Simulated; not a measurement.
A starting guess for Ta$_{3}$Sn:

```xyz
4
Lattice="0.0000 3.5510 3.5510 3.5510 0.0000 3.5510 3.5510 3.5510 0.0000" Properties=species:S:1:pos:R:3 pbc="T T T"
Sn     0.0000     0.0000     0.0000
Ta     3.5510     3.5510     3.5510
Ta     1.7755     1.7755     1.7755
Ta     5.3266     5.3266     5.3266
```

**Question.** What pressure does PBE in a plane-wave PAW code find here?

**Answer.** -20.4 GPa.

**Question.** Cell and atoms are relaxed under the start's symmetry. What changes?

**Answer.** The volume shrinks by 15.6 % and the energy changes by -260 meV/atom; space group Fm-3m. Structure at the end of this first relaxation, on a coarse k-mesh:
```xyz
4
Lattice="0.0000 3.3559 3.3559 3.3559 0.0000 3.3559 3.3559 3.3559 0.0000" Properties=species:S:1:pos:R:3 pbc="T T T"
Sn     0.0000     0.0000     0.0000
Ta     3.3559     3.3559     3.3559
Ta     1.6779     1.6779     1.6779
Ta     5.0338     5.0338     5.0338
```

A made-up cell: these elements were put on the sites of a structure type; neither database checked (COD, Materials Project) lists it. COD files the formula under space group No. 223, so this cell is another polymorph or a model. Its standing as an ambient phase is unchecked. Symmetry was held in the PBE relaxation; its stability against distortions is not shown here. The run is not spin-polarised. Scalar-relativistic: spin–orbit coupling is off unless named, which matters more the heavier the elements.

Potentials: the earlier of the program's two PAW sets.
